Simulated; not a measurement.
Y₂F₂N:
```
CELL_PARAMETERS angstrom
      3.46342     0.00000     0.00000
     -1.73171     2.99941     0.00000
      0.00000     0.00000    37.00000
ATOMIC_POSITIONS crystal
  F  0.33333 0.66667 0.43023
  Y  0.66667 0.33333 0.46403
  N  0.00000 0.00000 0.50000
  Y  0.33333 0.66667 0.53597
  F  0.66667 0.33333 0.56977
```
Free-standing layer in the xy plane with vacuum along z and no interaction between images.

In-plane strain on the PBE-relaxed layer, atoms relaxed; PBE (plane waves, PAW). Strained cells keep their symmetry and size, so buckling under compression is not allowed; words on stability below refer to the unstrained layer.

```
strain x / y (%)  ΔE (meV/atom)  tension xx (N/m)  tension yy (N/m)  thickness (Å)  work function (eV)
----------------  -------------  ----------------  ----------------  -------------  ------------------
-4 / -4                    40.3             -8.35             -8.35           5.34                3.54
-2 / -2                     9.7             -3.89             -3.89           5.25                3.30
-1 / 0                      0.9             -1.46             -0.40           5.18                3.14
0 / 0                       0.0             -0.01             -0.01           5.16                3.10
1 / 0                (withheld)        (withheld)        (withheld)     (withheld)          (withheld)
2 / 2                       9.0              3.36              3.36           5.08                2.93
4 / 4                (withheld)        (withheld)        (withheld)     (withheld)          (withheld)
```

Question: Complete the blanks.

Answer: 
- 4 / 4, ΔE (meV/atom): 34.9
- 4 / 4, tension xx (N/m): 6.23
- 4 / 4, tension yy (N/m): 6.23
- 4 / 4, thickness (Å): 5.00
- 4 / 4, work function (eV): 2.78
- 1 / 0, ΔE (meV/atom): 0.9
- 1 / 0, tension xx (N/m): 1.40
- 1 / 0, tension yy (N/m): 0.36
- 1 / 0, thickness (Å): 5.14
- 1 / 0, work function (eV): 3.05

Space group P-3m1 (M2XT2 MXene (fcc sites)-type). The layer was typed in or built on a layer type; whether it exists free-standing was not checked. The PBE relaxation kept the symmetry of its start; its stability against distortions is not shown here. The workflow began spin-polarised and lost its moments.

Potentials: the later of the program's two PAW sets.
